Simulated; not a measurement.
ZnSe:
```cif
data_SeZn
_chemical_formula_sum 'Zn1 Se1'
_space_group_name_H-M_alt 'P 1'
_space_group_IT_number 1
_cell_length_a 3.68619
_cell_length_b 3.68619
_cell_length_c 3.68619
_cell_angle_alpha 60.000
_cell_angle_beta 60.000
_cell_angle_gamma 60.000
loop_
_space_group_symop_operation_xyz
  'x, y, z'
loop_
_atom_site_label
_atom_site_type_symbol
_atom_site_fract_x
_atom_site_fract_y
_atom_site_fract_z
_atom_site_occupancy
Zn1 Zn 0.00000 0.00000 0.00000 1
Se1 Se 0.50000 0.50000 0.50000 1
```

Relaxed with LDA (plane waves, PAW). Indices refer to the conventional cell of Fm-3m, a = b = c = 5.2131 Å, α = β = γ = 90.00°.

Q: Simulate the powder diffraction pattern (Cu Kα1, λ = 1.54056 Å; lines above 1 %) up to 2θ = 90°.

A: Simulated powder pattern, Cu Kα1, λ = 1.54056 Å (kinematic, ideal powder, no thermal factors, no anomalous dispersion; the 30 strongest lines at most, above 1 %, up to 2θ = 90°):

```tsv
2θ (°)	d (Å)	I/Imax (%)	hkl
34.38	2.607	100	(200)
49.41	1.843	70	(220)
61.57	1.505	24	(222)
72.46	1.303	11	(400)
82.72	1.166	30	(420)
```

This is a known high-pressure phase of the composition, computed here at zero pressure and temperature. The cell was relaxed with LDA under the symmetry of its start; whether a distortion lowers the energy is not shown.

Potentials: the earlier of the program's two PAW sets. The files were generated under PBE; for other functionals the program regenerates the frozen cores, and for LDA and PBEsol the local potential too.
